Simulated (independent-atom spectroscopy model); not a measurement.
Simulated ion backscattering from a thin film (Rutherford cross sections with L'Ecuyer screening, mean atomic weights, no energy loss or resonances); ideal resolution, and atoms about as light as the ion give no peak. Conditions: 2 MeV ⁴He ions, scattering angle 150°.

Problem. Which composition gives this spectrum?

```
energy (keV)  relative intensity
        1170                 9.1
        1581                39.9
        1821               100.0
```

In this model the signal per atom, relative to the largest, is 0.0453 for the peak at 1170, 0.200 for the peak at 1581, 1.00 for the peak at 1821.

A. TbSiCu
B. Tb₂Si₂Cu₃
C. Tb₃Si₄Cu₄
D. TbSi₂Cu₂

Solution. D. Assignments: 1170 Si, 1581 Cu, 1821 Tb. Intensity over signal per atom gives Si 9.1/0.0453 ≈ 200, Cu 39.9/0.200 ≈ 200, Tb 100.0/1.00 ≈ 100, in the ratio 2 : 2 : 1.
